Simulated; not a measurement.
MgF2 in space group Pa-3 (No. 205; Mg on 4a, F on 8c) at seven volumes, plane-wave PAW r²SCAN, cubic cell held fixed and atoms relaxed at each. One row is withheld.

| V (Å³/atom) | P (GPa) | gap on the k-mesh (eV) |
|---|---|---|
| 9.116 | ? | ? |
| 9.417 | 8.19 | 8.53 |
| 9.717 | 3.82 | 8.28 |
| 10.018 | 0.02 | 8.03 |
| 10.318 | -3.21 | 7.80 |
| 10.619 | -5.98 | 7.58 |
| 10.919 | -8.29 | 7.38 |

### Question
Fit the shown pressures and predict the withheld one.

### Answer
Third-order Birch–Murnaghan: P = (3/2)B₀(x^(7/2) − x^(5/2))[1 + (3/4)(B′ − 4)(x − 1)] with x = (V₀/V)^(2/3). Least squares on the six rows gives V₀ = 10.019 Å³/atom, B₀ = 116.0 GPa, B′ = 4.25. At V = 9.116, x = 1.0650 and P = 13.40 GPa. The run itself gave 13.37 GPa.

### Question
Do the same for the gap.

### Answer
A parabola in y = ln(V/V₀) gives E_g = 8.03 + (-7.9)y + (4)y² eV; at y = -0.0945 that is 8.81 eV. The run gave 8.81 eV.

The workflow started from a Materials Project entry (that database holds measured and hypothetical structures alike); the Crystallography Open Database copy checked does not list it. It is not the phase usual at ambient conditions (space group No. 136). Symmetry was held in the r²SCAN relaxation; its stability against distortions is not shown here.

Potentials: the later of the program's two PAW sets.
